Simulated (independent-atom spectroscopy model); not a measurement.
Data sheet for Bi₄Se₃ from an independent-atom model

Density 8.462 g/cm³ (from a cell in the Crystallography Open Database); formula mass 1070 g/mol; mass fractions Bi 77.9 %, Se 22.1 %.

**Microprobe k-ratios.** Simulated microprobe data: single-scattering Monte Carlo (8000 tracks, Dirac elastic cross sections, Joy-Luo stopping), k-ratios against notional pure-element standards, absorption on the way out, no fluorescence or Coster-Kronig feeding. H to Be give no line.

Beam 15 keV at normal incidence, take-off angle 40°.

| line | mass share (%) | k-ratio | k / mass fraction | escaping fraction | mean depth (nm) |
| --- | --- | --- | --- | --- | --- |
| Bi Mα | 77.9 | 0.711 | 0.91 | 0.75 | 210 |
| Se Lα | 22.1 | 0.177 | 0.80 | 0.53 | 230 |

**Electron backscattering and penetration.** Monte Carlo simulation with 6000 electron tracks, free-atom Dirac elastic cross sections and the Joy-Luo stopping power; no straggling, secondaries or channelling.

Beam tilt 0° from the normal.

| beam (keV) | backscatter coefficient | mean exit energy / beam energy | depth holding 99 % of tracks (nm) | median deposition depth (nm) | radius holding 90 % of exits (nm) |
| --- | --- | --- | --- | --- | --- |
| 5 | 0.44 | 0.75 | 150 | 43 | 69 |
| 10 | 0.43 | 0.75 | 400 | 120 | 200 |
| 25 | 0.47 | 0.77 | 1700 | 480 | 870 |

Run times: of two timed runs behind this (inputs of 7 atoms), the shorter took 0.59 s of wall time and the longer 1.2 s, on one thread of Intel Xeon at 2.6 GHz (Ice Lake). The hosts were shared, so the times are rough.
